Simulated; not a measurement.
According to DFT-HSE06 with PAW potentials, Al₂ZnTe₄ in the tetragonal phase (I-4; Al on 2d, Al on 2b, Zn on 2a, Te on 8g) relaxes to a = 6.049 Å, c = 11.880 Å. Al on 2d has 4 nearest neighbours from 2.63 Å (tetrahedral); Al on 2b has 4 nearest neighbours from 2.63 Å (tetrahedral); Zn has 4 nearest neighbours from 2.68 Å (tetrahedral); Te has 3 nearest neighbours from 2.63 Å (trigonal pyramidal).

It is gapped at this level: 2.53 eV (smallest direct gap 2.54 eV). The valence maximum lies at Γ and the conduction minimum at X (2 equivalent valleys).

The workflow started from a Materials Project entry (that database holds measured and hypothetical structures alike); the Crystallography Open Database files this formula in space group No. 82, but the cells were not matched. Whether it is the stable phase at ambient conditions was not checked. The cell was relaxed with HSE06 under the symmetry of its start; its stability against distortions is not shown here. The hybrid was solved on a coarse mesh, the path and, where they were found, the r²SCAN edge points; its band edges are the extreme levels among these. Scalar-relativistic: spin–orbit coupling is off unless named, which matters more the heavier the elements.

Potentials: the later of the program's two PAW sets.
